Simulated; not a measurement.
Candidates compared on computed values. For a tunnel junction or a leaky gate film, the slowest evanescent state at the electrodes' Fermi level sets the resistance.

α-quartz SiO2 serves as the reference. The Fermi level is put at mid-gap. Of the planes computed for each crystal, the one with the slowest decay is listed. Wanted: the thickness for 8 decades of attenuation, and how many decades a 1.0 nm film gains over the reference.

Computed with a plane-wave PAW program, with an older set of its potentials. plane, in the cell as filed, gap, decay constant k, slowest state: r²SCAN, complex band structure, on cells taken as filed or relaxed beforehand.

Not checked to be the ambient phase: LaAgSO (P4/nmm, tP8); BaS2 (C2/c, mS12); KPH2SO3 (Cm, mS16); Cu3VS4 (P-43m, cP8). Run without spin polarisation: Cu3VS4 (P-43m, cP8). Cells under pressure at the level used (negative: too large): KPH2SO3 (Cm, mS16) −3 GPa. Spin–orbit coupling is left out unless named; no shift is given for LaAgSO (P4/nmm, tP8), BaS2 (C2/c, mS12).

The figures follow from the printed values by these rules: decades per nm = 2k × 10 Å/ln 10 = 8.686 k; thickness = 8/(decades per nm); extra decades of a 1.0 nm film = 1.0 × (row − reference).

| crystal | plane, in the cell as filed | gap on the mesh (eV) | k at mid-gap (1/Å) | planes computed | slowest state | decades per nm | thickness (nm) | decades beyond the reference |
|---|---|---|---|---|---|---|---|---|
| α-quartz SiO2, reference | (111) | 6.61 | 0.496 | 2 | at Γ | 4.308 | 1.86 | 0.0 |
| LaAgSO (P4/nmm, tP8) | (100) | 1.75 | 0.182 | 2 | at Γ | [?] | [?] | [?] |
| BaS2 (C2/c, mS12) | (001) | 1.98 | 0.364 | 1 | off Γ | 3.162 | 2.53 | −1.1 |
| KPH2SO3 (Cm, mS16) | (110) | 5.08 | 0.413 | 4 | at Γ | [?] | [?] | [?] |
| Cu3VS4 (P-43m, cP8) | (110) | 1.19 | 0.251 | 2 | off Γ | [?] | [?] | [?] |

### Question
What belongs in the gaps?

### Answer

- Cu3VS4 (P-43m, cP8): decades per nm: 8.686 × 0.251 = 2.180; thickness: 8/2.180 = 3.67 nm; decades beyond the reference: 1.0 × (2.180 − 4.308) = −2.1.
- LaAgSO (P4/nmm, tP8): decades per nm: 8.686 × 0.182 = 1.581; thickness: 8/1.581 = 5.06 nm; decades beyond the reference: 1.0 × (1.581 − 4.308) = −2.7.
- KPH2SO3 (Cm, mS16): decades per nm: 8.686 × 0.413 = 3.587; thickness: 8/3.587 = 2.23 nm; decades beyond the reference: 1.0 × (3.587 − 4.308) = −0.7.

In order of decades per nm, highest first: α-quartz SiO2 (4.308 ± 0.26), KPH2SO3 (Cm, mS16) (3.587 ± 0.22), BaS2 (C2/c, mS12) (3.162 ± 0.19), Cu3VS4 (P-43m, cP8) (2.180 ± 0.13), LaAgSO (P4/nmm, tP8) (1.581 ± 0.095). The ± follows from allowances picked for this note (decay constant k 6 %), carried to first order and added in quadrature; ≈ joins neighbours closer than their two ± added in quadrature. On this figure 0 of 4 candidates do clearly better than the reference.

The gaps are the functional's own, as a rule smaller than measured ones, and k shrinks with them; planes not computed could decay more slowly; interface matching and symmetry filtering by the electrodes are not included. Where several phases of a formula are at hand, those over 0.1 eV/atom above the lowest were not drawn (by r²SCAN where it compared them, else by the largest value; a layered or molecular lowest phase counts only with a dispersion term); other phases could lie lower still. Crystals of Pb, Bi, Tl or Hg, those whose gap spin–orbit coupling moves by over 0.3 eV, and those of Te, I or Sb with no such test at hand were not drawn. Rows were sampled with a lean to familiar crystals, related or not, whatever their agreement with measurement; tables with many equal figures were not kept. Limits of the draw: gap over 1 eV, primitive or conventional cells alone; no unfamiliar magnets, and cubic perovskites only if shown or known to be stable. As a rule kept out of such tables: 4f compounds, open-shell compounds run without a Hubbard term, cells found unstable in the tests at hand, cells close to a higher symmetry, and runs set to a pressure or over 12 % in volume from the crystal's fullest run.
